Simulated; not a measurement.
PbS (rock salt)

```
CELL_PARAMETERS angstrom
      0.00000     3.00453     3.00453
      3.00453     0.00000     3.00453
      3.00453     3.00453     0.00000
ATOMIC_POSITIONS crystal
  Pb 0.00000 0.00000 0.00000
  S  0.50000 0.50000 0.50000
```

The slice is a {111} plane (indices of the conventional cell) through the point (0.500, 0.500, 0.500) (fractional), spanned by u = [100] and v = [-1 2 0] in vectors of this cell: u (4.25 Å) and v (7.36 Å, at 90° to u). It covers one period; positions are fractions (u, v).

All values below come from PBE (plane waves to 420 eV, PAW, scalar-relativistic). k mesh 10×10×10. Near the nuclei the fields are pseudised (PAW); where an atom keeps semicore shells as valence, they peak there. PbS was relaxed with its symmetry unable to fall. Spin-orbit coupling is left out, though Pb is heavy. The relaxation of PbS began in Pnma and ended in this group.

### Question
Sketch the density of the lowest conduction band (whole band as if filled, smooth part) on this plane as a map.

### Answer
| v \ u | 0.00 | 0.14 | 0.29 | 0.43 | 0.57 | 0.71 | 0.86 |
|---|---|---|---|---|---|---|---|
| 0.88 | 0.051 | 0.026 | 0.019 | 0.032 | 0.032 | 0.019 | 0.026 |
| 0.75 | 0.027 | 0.026 | 0.026 | 0.027 | 0.027 | 0.026 | 0.026 |
| 0.62 | 0.035 | 0.025 | 0.017 | 0.042 | 0.042 | 0.017 | 0.025 |
| 0.50 | 0.025 | 0.017 | 0.053 | 0.104 | 0.104 | 0.053 | 0.017 |
| 0.38 | 0.035 | 0.025 | 0.017 | 0.042 | 0.042 | 0.017 | 0.025 |
| 0.25 | 0.027 | 0.026 | 0.026 | 0.027 | 0.027 | 0.026 | 0.026 |
| 0.12 | 0.051 | 0.026 | 0.019 | 0.032 | 0.032 | 0.019 | 0.026 |
| 0.00 | 0.045 | 0.119 | 0.019 | 0.023 | 0.023 | 0.019 | 0.119 |

Values: density of the lowest conduction band (whole band as if filled, smooth part) in e/Å³.
